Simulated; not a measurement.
CdS (rock salt, space group No. 225), DFT-PBE with PAW potentials: ε∞ = 9.15, cell volume 41.47 Å³. Infrared-active transverse modes:

| ω_TO (cm⁻¹) | oscillator strength S_xx (e²/amu) |
|---|---|
| 118.7 | 0.3596 |

Q: Compute the static dielectric constant.

A: Each mode adds (4.921e7/V) S/ω²: 30.25. So ε0 = 39.4.

Q: What LO frequency does the Lyddane–Sachs–Teller relation give?

A: ω_LO = ω_TO √(ε0/ε∞) = 246 cm⁻¹.

Space group Fm-3m (rock salt). This is a known high-pressure phase of the composition, computed here at zero pressure and temperature. Symmetry was held in the PBE relaxation. At this level the phase is dynamically unstable (imaginary phonons). Scalar-relativistic: spin–orbit coupling is off unless named, which matters more the heavier the elements.

Potentials: the later of the program's two PAW sets.
